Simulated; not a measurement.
Values for one crystal, relaxed and computed with PBE (plane waves, PAW); other levels are named.

Volume per atom: 10.17 Å³
Electronic character: metallic (no gap)
Pressure derivative B′: 4.0
Density of states at the Fermi level: 0.14 states/eV per atom (mean over ±0.08 eV)
Formation energy from the elements (no fitted shifts): -80 kJ/mol of atoms
Bulk modulus (Birch–Murnaghan fit): 250 GPa

Q: Which compound is it?
A) AlCr2C, P6_3/mmc (Al on 2d, Cr on 4f, C on 2a)
B) TiC, rock salt
C) TiSi2, Fddd (Ti on 8b, Si on 16f)
D) CdTe, rock salt

A: B, TiC, rock salt

Space group Fm-3m (rock salt). Symmetry was held in the PBE relaxation. No spin polarisation was allowed. The references are the lowest solids computed at this level, not always the standard phases.

Potentials: the earlier of the program's two PAW sets.
